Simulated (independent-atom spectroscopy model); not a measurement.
MnSe: electron backscattering and penetration

Material: MnSe, density 4.511 g/cm³ (from a cell in the Crystallography Open Database). Simulated by single-scattering Monte Carlo in a thick homogeneous target (6000 tracks per energy, so values carry statistical noise): Dirac partial-wave elastic cross sections of free atoms and continuous slowing down by the Joy-Luo formula, without straggling or secondary electrons. Tracks are followed down to 3 % of the beam energy or 100 eV, whichever is larger.

Beam tilt 0° from the normal.

```
beam (keV)  backscatter coefficient  mean exit energy / beam energy  depth holding 99 % of tracks (nm)  median deposition depth (nm)  radius holding 90 % of exits (nm)
        20                     0.31                            0.68                               2100                           660                               1200
        25                     0.31                            0.69                               3000                           940                               1700
        30                     0.30                            0.68                               4100                          1300                               2400
```

Run: 2.6 s of CPU time on 1 thread of Intel(R) Xeon(R) Processor @ 2.60GHz (shared host), peak memory 0.87 GiB.
